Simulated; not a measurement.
A geometry of C away from equilibrium: step 13 of the relaxation of a generated cell, C placed in the A7 structure type. The numbers are results of PBEsol (plane waves to 420 eV, PAW, scalar-relativistic), not measurements. Γ-centred k-mesh 13×13×13 on the run's cell (coarser than for final values), Fermi–Dirac smearing 0.05 eV.

```xyz
2
Lattice="1.2218 0.7054 2.6595 -1.2218 0.7054 2.6595 0.0000 -1.4108 2.6595" Properties=species:S:1:pos:R:3 pbc="T T T"
C      0.0000     0.0000     1.3215
C      0.0000     0.0000     6.6571
```

Which atoms carry the largest force, and which way does it point?

No atom: all forces are below 0.005 eV/Å; only the cell is out of equilibrium.

What is the pressure?

+15.3 GPa, compression positive.

How far above the relaxed end point is this geometry?

0.12 eV/atom; the path ends in R-3m (No. 166) (AFLOW prototype A_hR2_166_c (as in C)).

No spin polarisation in the result. Without a van der Waals term the distances between weakly bound units are poorly fixed.

The run could not lose the symmetry of its start.
